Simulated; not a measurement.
Mo$_{2}$N:
```yaml
crystal:
  lattice:
    - [-2.12699, 2.12699, 3.96429]
    - [2.12699, -2.12699, 3.96429]
    - [2.12699, 2.12699, -3.96429]
  atoms:
    - { symbol: Mo, position: [0.98648, 0.48648, 0.50000] }
    - { symbol: Mo, position: [0.23648, 0.23648, 0.00000] }
    - { symbol: Mo, position: [0.76352, 0.76352, 0.00000] }
    - { symbol: Mo, position: [0.51352, 0.01352, 0.50000] }
    - { symbol: N, position: [0.25000, 0.75000, 0.50000] }
    - { symbol: N, position: [0.50000, 0.50000, 0.00000] }
```

Relaxed with r²SCAN. Special points in fractions of this cell's reciprocal vectors: Γ (0.000, 0.000, 0.000); X (0.000, 0.000, 0.500); P (0.250, 0.250, 0.250); N (0.000, 0.500, 0.000); M (0.500, 0.500, -0.500); S (0.322, 0.678, -0.322); S0 (-0.322, 0.322, 0.322); R (-0.144, 0.144, 0.500); G (0.500, 0.500, -0.144).

Question: List the band energies nearest the Fermi level at these points for the unnamed program at the r²SCAN with spin–orbit coupling level (PAW).

Answer: In eV from the Fermi level; about four levels below and three above (degenerate sets whole), none deeper than 8.9 eV; points with the same levels are listed once.

```tsv
k	below	above
Γ	-0.53 -0.53 -0.42 -0.42	0.47 0.47 1.84 1.84
X	-1.91 -1.91 -1.91 -1.91	0.02 0.02 0.02 0.02
P	-1.45 -1.45 -1.45 -1.45 -1.45 -1.45	0.70 0.70 0.74 0.74
N	-0.35 -0.35 -0.04 -0.04	0.26 0.26 1.11 1.11
M	0.00 0.00 0.00 0.00	0.60 0.60 0.60 0.60
S	-0.43 -0.43 -0.27 -0.27	0.99 0.99 1.26 1.26
R	-1.95 -1.95 -1.92 -1.92	0.43 0.43 0.43 0.43
```

Space group I4_1/amd (anti-anatase). The first step of the workflow began from a Materials Project structure, measured or hypothetical; the Crystallography Open Database files this formula in space group No. 141, but the cells were not matched. Its standing as an ambient phase is unchecked. Symmetry was held in the r²SCAN relaxation; its stability against distortions is not shown here. No spin polarisation was allowed.

Potentials: the earlier of the program's two PAW sets.
